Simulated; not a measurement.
Relaxed-ion elastic tensor of TaMo (rock salt, space group No. 225) in GPa (Voigt order), DFT-PBEsol with PAW potentials; density 12.52 g/cm³, 18.36 Å³ per atom.

```
 444  47.7  47.7   0.0   0.0   0.0
47.7   444  47.7   0.0   0.0   0.0
47.7  47.7   444   0.0   0.0   0.0
 0.0   0.0   0.0  -117   0.0   0.0
 0.0   0.0   0.0   0.0  -117   0.0
 0.0   0.0   0.0   0.0   0.0  -117
```

Is the crystal mechanically stable?

No: the smallest eigenvalue of C is -117 GPa.

Space group Fm-3m (rock salt). The start of the workflow was typed in or built on a structure type; neither database checked (COD, Materials Project) lists it. Whether it is the stable phase at ambient conditions was not checked. The cell was relaxed with PBEsol under the symmetry of its start. At this level the phase is mechanically unstable. No spin polarisation was allowed. Its formation energy is positive at this level, so the cell may be metastable or incomplete. As this level gives no gap, shear constants depend on the k-mesh and smearing (Fermi–Dirac, 0.1 eV here). Spin–orbit coupling is left out wherever it is not named.

Potentials: the earlier of the program's two PAW sets. The files were generated under PBE; for other functionals the program regenerates the frozen cores, and for LDA and PBEsol the local potential too.
